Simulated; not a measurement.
## Which starts lead to the lowest Bi₆O cell?

Level of theory: DFT PBE, scalar-relativistic, plane waves, PAW. Each cell gets a short relaxation within its symmetry: 420 eV, a coarse mesh through Γ, smearing of 0.2 eV, at most 16 steps to 0.08 eV/Å and 0.8 GPa. No spin polarisation. Energies are free energies per atom, good to about 0.1 eV/atom between metallic cells, end volumes are rough, and groups of ends are read at 0.1 Å.

The candidates are structure types from databases with the species swapped, cells proposed by chemical analogy and random cells on Wyckoff sites, with guessed sizes.

| # | made from | sites | V start (Å³/atom) |
| --- | --- | --- | --- |
| 1 | random sites (Im-3m) | Bi 12e; O 2a | 33.4 |
| 2 | random sites (P-3m1) | Bi 1a, 2d, 3e; O 1b | 32.5 |
| 3 | random sites (P6/mmm) | Bi 6j; O 1a | 30.2 |
| 4 | Zn6Mo cell (Fm-3m) | Bi 24d; O 4a | 29.2 |
| 5 | random sites (P4/mmm) | Bi 2h, 4j; O 1d | 33.9 |
| 6 | random sites (P-3m1) | Bi 6i; O 1a | 33.9 |
| 7 | proposed by analogy (P-3m1) | Bi 2c, 2d, 2d; O 1a | 26.6 |
| 8 | MoCl6 cell (P-31m) | Bi 6k; O 1b | 27.4 |
| 9 | random sites (I4/mmm) | Bi 8f, 4c; O 2b | 33.9 |
| 10 | random sites (P-6m2) | Bi 3k, 3j; O 1b | 30.9 |
| 11 | random sites (R-3m) | Bi 3a, 9e, 6c; O 3b | 29.6 |
| 12 | SmC6 cell (P6/mmm) | Bi 6k; O 1a | 22.6 |
| 13 | random sites (Pm-3m) | Bi 3d, 3c; O 1b | 27.9 |
| 14 | TcF6 cell (I4/mmm) | Bi 8i, 4e; O 2a | 37.2 |
| 15 | random sites (Pm-3m) | Bi 6f; O 1b | 28.4 |
| 16 | random sites (Fm-3m) | Bi 24d; O 4b | 31.5 |
| 17 | random sites (P6/mmm) | Bi 3f, 2e, 1b; O 1a | 31.4 |
| 18 | random sites (Im-3) | Bi 12e; O 2a | 27.7 |
| 19 | random sites (P6/mmm) | Bi 6l; O 1b | 31.7 |
| 20 | proposed by analogy (P4/mmm) | Bi 2h, 1a, 2g, 1d; O 1c | 26.6 |
| 21 | random sites (P4/mmm) | Bi 4i, 2h; O 1c | 31.2 |
| 22 | proposed by analogy (Im-3m) | Bi 12e; O 2a | 26.5 |
| 23 | EuB6 cell (Pm-3m) | Bi 6f; O 1a | 26.1 |
| 24 | proposed by analogy (R-3) | Bi 18f; O 3a | 26.6 |
| 25 | CeB6 cell (Pm-3m) | Bi 6e; O 1b | 25.7 |
| 26 | random sites (P-6m2) | Bi 1e, 3k, 2h; O 1f | 27.0 |
| 27 | Ti6O cell (P-31m) | Bi 6k; O 1a | 31.9 |
| 28 | random sites (P4mm) | Bi 4e, 2c; O 1a | 32.4 |
| 29 | random sites (I4/mmm) | Bi 8i, 4c; O 2b | 31.3 |

Task: What does the screen give?

Result: The lowest end has space group R-3 (No. 148) and 27.9 Å³/atom; only candidate 24 reaches it. The lowest start before relaxing, candidate 24, is that one. 3 other ends lie within 0.1 eV/atom of it, so the top isn't resolved yet.

| # | E start (eV/atom) | E end (eV/atom) | end group | V end (Å³/atom) | finished | same end as |
| --- | --- | --- | --- | --- | --- | --- |
| 24 | 0.08 | 0.00 | R-3 | 27.9 | yes | - |
| 20 | 0.11 | 0.02 | P4/mmm | 27.7 | yes | - |
| 27 | 0.17 | 0.02 | P-31m | 28.2 | yes | - |
| 8 | 0.37 | 0.02 | P-31m | 28.2 | yes | 27 |
| 7 | 0.26 | 0.08 | P-3m1 | 30.1 | yes | - |
| 2 | 0.46 | 0.13 | P6/mmm | 33.5 | yes | - |
| 5 | 2.40 | 0.18 | P4/mmm | 54.9 | yes | - |
| 21 | 1.69 | 0.19 | P4/mmm | 45.1 | yes | - |
| 10 | 0.93 | 0.25 | P-6m2 | 30.5 | yes | - |
| 13 | 0.50 | 0.31 | Pm-3m | 33.1 | yes | - |
| 4 | 0.33 | 0.33 | Fm-3m | 30.0 | yes | - |
| 16 | 0.34 | 0.33 | Fm-3m | 30.1 | yes | 4 |
| 19 | 3.75 | 0.35 | P6/mmm | 30.9 | yes | - |
| 9 | 0.41 | 0.35 | I4/mmm | 30.3 | yes | - |
| 28 | 1.34 | 0.35 | P4mm | 52.1 | yes | - |
| 26 | 1.68 | 0.35 | P-6m2 | 36.2 | yes | - |
| 3 | 8.32 | 0.48 | P6/mmm | 30.0 | stopped early | - |
| 11 | 0.58 | 0.50 | R-3m | 31.7 | yes | - |
| 1 | 3.89 | 0.51 | Im-3m | 35.9 | yes | - |
| 14 | 0.55 | 0.51 | Im-3m | 35.4 | yes | 1 |
| 22 | 1.00 | 0.51 | Im-3m | 35.2 | yes | 1 |
| 6 | 1.28 | 0.54 | P6/mmm | 41.3 | yes | - |
| 17 | 3.70 | 0.62 | P6/mmm | 50.8 | yes | - |
| 15 | 12.17 | 0.63 | Pm-3m | 67.2 | yes | - |
| 18 | 2.41 | 0.70 | Im-3m | 48.9 | yes | - |
| 29 | 2.83 | 0.87 | I4/mmm | 45.4 | yes | - |
| 23 | 7.74 | 0.99 | Pm-3m | 65.3 | yes | - |
| 25 | 8.25 | 0.99 | Pm-3m | 65.2 | yes | 23 |
| 12 | 26.23 | 2.87 | P6/mmm | 23.7 | stopped early | - |

Energies count from the lowest end; groups are read at 0.1 Å. Cells stopped early, at the step cap or the time limit, are upper bounds. Ends are matched loosely, so a merged end can be a slightly distorted copy, and ends listed apart can be strained forms of one structure.

Spin–orbit coupling, which can matter for Bi, is left out. The runs shown took about 22 CPU minutes on Intel(R) Xeon(R) Platinum 8488C (Sapphire Rapids), a shared host. Some structure types and database cells were kept out of the candidates from the start, so a known form may be missing.
